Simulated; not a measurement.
## KCo2As2

Level of theory: DFT, r²SCAN, scalar-relativistic, collinear spin; plane waves to 500 eV with PAW datasets, 10×10×10 k-mesh, Gaussian smearing of 0.05 eV; PAW files: the program's generated set soft_2.

```yaml
crystal:
  lattice:
    - [-1.86781, 1.86781, 6.84667]
    - [1.86781, -1.86781, 6.84667]
    - [1.86781, 1.86781, -6.84667]
  atoms:
    - { symbol: As, position: [0.34630, 0.34630, 0.00000] }
    - { symbol: As, position: [0.65370, 0.65370, 0.00000] }
    - { symbol: Co, position: [0.75000, 0.25000, 0.50000] }
    - { symbol: Co, position: [0.25000, 0.75000, 0.50000] }
    - { symbol: K, position: [0.00000, 0.00000, 0.00000] }
```

The chain of runs began from a structure of the Materials Project database, expanded in volume; all values here are this work's own. Such entries can be computed or ordered models and not known phases.

The geometry is fixed. Moments are started on Co in several ways. Signs follow the order of those atoms.

The starts:
- parallel, continued from the relaxation
- no spin polarisation
- antiferromagnetic in the cell, signs +-
- small parallel moments

Task: Which start ends lowest, and how far above it lies the solution without spin polarisation?

Result: No start ends more than 0.5 meV/atom under the solution without spin polarisation, so no stable magnetic order is resolved.

```json
{"start": "parallel, continued from the relaxation", "largest typed moment (μB)": "0.05", "ΔE (meV/atom)": "0.0", "gap on the mesh (eV)": "metal", "P (GPa)": "0.1", "final spin moments (μB)": "none"}
{"start": "no spin polarisation", "largest typed moment (μB)": "0.00", "ΔE (meV/atom)": "0.0", "gap on the mesh (eV)": "metal", "P (GPa)": "0.1", "final spin moments (μB)": "none"}
{"start": "antiferromagnetic in the cell, signs +-", "largest typed moment (μB)": "1.50", "ΔE (meV/atom)": "0.0", "gap on the mesh (eV)": "metal", "P (GPa)": "0.1", "final spin moments (μB)": "none"}
{"start": "small parallel moments", "largest typed moment (μB)": "0.50", "ΔE (meV/atom)": "0.0", "gap on the mesh (eV)": "metal", "P (GPa)": "0.1", "final spin moments (μB)": "none"}
```

The moments vanished in all starts.

The cell was relaxed in the state without moments.

Only orders that fit these small cells were tried.

Wall times with 5 atoms in the input, where recorded: r2SCAN fixed-volume relaxation, 2.6 min; r2SCAN single point (4 runs), 13 s to 6.1 min each. They ran on 4 threads of Arm Neoverse V2. Launch command: `dft run input.yaml --threads 4 --pin off --max-ram 7168MiB --backend cpu --events-out ev --progress --plain --runs-dir out`. This isn't a like-for-like benchmark. The hosts were shared, so the times are rough. The program was a development build.
